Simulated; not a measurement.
CsCl:
```cif
data_Cl4Cs4
_chemical_formula_sum 'Cs4 Cl4'
_space_group_name_H-M_alt 'Fm-3m'
_space_group_IT_number 225
_space_group_name_Hall '-F 4 2 3'
_cell_length_a 7.07694
_cell_length_b 7.07694
_cell_length_c 7.07694
_cell_angle_alpha 90.000
_cell_angle_beta 90.000
_cell_angle_gamma 90.000
loop_
_atom_site_label
_atom_site_type_symbol
_atom_site_symmetry_multiplicity
_atom_site_Wyckoff_symbol
_atom_site_fract_x
_atom_site_fract_y
_atom_site_fract_z
_atom_site_occupancy
Cs1 Cs 4 a 0.00000 0.00000 0.00000 1
Cl1 Cl 4 b 0.50000 0.50000 0.50000 1
```
(The calculation used a cell of 2 atoms; values per cell refer to that cell.)

Relaxed with PBE. Plane-wave PAW PBE gives a gap of 4.84 eV.

Problem. What gap does HSE06 give on the same cell (PAW)?

Solution. 6.08 eV, 1.24 eV more. The hybrid was solved on a coarser mesh and at special points; its gap is the smallest among all of these.

| k | v1 PBE | c1 PBE | v1 HSE06 | c1 HSE06 |
|---|---|---|---|---|
| Γ | -0.01 | 4.84 | -0.02 | 6.08 |
| X | 0.00 | 5.54 | [?] | [?] |
| L | -0.32 | 6.88 | [?] | [?] |
| W | -0.03 | 6.84 | [?] | [?] |
| K | -0.03 | 6.20 | [?] | [?] |

Problem. Top valence (v1) and lowest conduction level (c1) in eV from each method's valence maximum (which need not be a listed point): supply the withheld HSE06 values.

Solution. 
- L, v1 HSE06: -0.34
- L, c1 HSE06: 8.17
- X, v1 HSE06: 0.00
- X, c1 HSE06: 6.77
- K, v1 HSE06: -0.03
- K, c1 HSE06: 7.46
- W, v1 HSE06: -0.03
- W, c1 HSE06: 8.12

Cost on shared cores: the PBE run (SCF on a 7×7×7 mesh, then bands and DOS) about 13 core-seconds (a rough figure), the HSE06 run (SCF on 5×5×5, then a few points) roughly 100 core-seconds; the tasks are unlike.

The workflow started from a Materials Project entry (that database holds measured and hypothetical structures alike); the Crystallography Open Database files this formula in space group No. 225, but the cells were not matched. It is not the phase usual at ambient conditions (space group No. 221). Symmetry was held in the PBE relaxation; phonons on a q-mesh show no instability. Scalar-relativistic: spin–orbit coupling is off unless named, which matters more the heavier the elements.

Potentials: the later of the program's two PAW sets.
